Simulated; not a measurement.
Input file:

```yaml
crystal:
  lattice:
    - [0.1054, 2.608123, 2.608123]
    - [2.713523, 0.0, 2.713523]
    - [2.713523, 2.713523, 0.0]
  atoms:
    - { symbol: Zr, position: [0.0, 0.0, 0.0] }
    - { symbol: P, position: [0.5, 0.5, 0.5] }
basis:
  ecutwfc: 420
kpoints:
  mp_grid: { grid: [12, 12, 12] }
hamiltonian:
  xc: pbe
scf:
  occupations: { method: gaussian, width: 0.1 }
output:
  forces: true
  stress: true
  eigenvalues: true
```

Launched with
```bash
dft run input.yaml --threads 1 --pin off --max-ram 1331MiB --backend cpu --events-out ev --progress --plain --runs-dir out
```

These are results of an electronic-structure code, DFT PBE, scalar-relativistic, plane waves, PAW, not measurements.

Part of what the program printed, abridged (final results; tables in files aren't shown):

```
SCF 1 converged in 6 iterations: F = -4942.249815 eV  dr2 = 2.49e-10
SCF converged after 6 iterations
Free energy (F): -4942.249815 eV
Harris-Foulkes:  -4942.249815 eV  (|F-HF|=3.67e-10)
Internal energy: -4942.243933 eV  (E = F + TS)
E sigma→0 (E₀):  -4942.246874 eV
Entropy (-TS):   -0.005882 eV (-2.941 meV/atom)
Fermi energy:    13.203213 eV
--- Per-component energies (eV) ---
  E_band       = -86.565468
  E_kinetic    = 404.742338
  E_local      = -709.573044  (includes V_loc(G=0)·N_el)
  E_nonlocal   = 112.972080
  E_hartree    = 223.306795
  E_xc         = -224.744084
  E_vxc        = -253.837051  (∫ρ·V_xc dr)
  E_paw        = -3523.116131  (= ΣΔE_a)
  E_vpaw       = -87.483438  (= ΣTr[D̂ρ^β])
  E_aug_tail   = 0.000027  (compensation charges beyond the density's cutoff)
  E_ewald      = -1225.831913
  E_smearing   = -0.005882  (= −TS)
--- Forces (eV/Å), atoms counted from 1 ---
  atom   1  Zr     0.00000000     0.00000000     0.00000000
  atom   2  P      0.00000000     0.00000000     0.00000000
--- Stress (GPa, compression-positive) ---
       -2.340688      -1.848658      -1.848658
       -1.848658      -2.340688       1.848658
       -1.848658       1.848658      -2.340688
  P = ⅓ Tr σ = -2.3407 GPa (-23.407 kbar)
--- Band table (eV; the first three rows and the last of 189) ---
  k-point 0: bands = ["-36.4326", "-14.3942", "-14.3942", "-14.3604", "0.8067", "12.2510", "12.2510", "12.5299", "12.5299", "12.8459", "12.9423", "13.1069", "13.1069", "18.0056", "20.9245", "25.7134", "25.7134"]
  k-point 1: bands = ["-36.4314", "-14.4103", "-14.3953", "-14.3644", "0.9109", "11.4270", "11.6057", "11.9651", "12.5427", "12.8525", "13.1981", "13.9985", "14.1545", "18.4032", "21.1670", "25.0773", "25.2612"]
  k-point 2: bands = ["-36.4279", "-14.4573", "-14.3985", "-14.3720", "1.2112", "10.2515", "10.7618", "11.1313", "12.8521", "13.2040", "13.5656", "15.2942", "15.4188", "19.2874", "21.6414", "24.1089", "24.1404"]
  k-point 188: bands = ["-36.4068", "-14.6569", "-14.4331", "-14.4331", "3.1735", "6.9179", "8.9865", "8.9865", "15.3200", "15.3200", "15.9773", "16.0621", "19.3366", "19.3366", "20.6333", "20.6333", "24.7938"]
```

The calculation finished and met its thresholds.

It took 13 s on 1 thread of Arm Neoverse N1 (shared host), peak memory 0.4 GiB.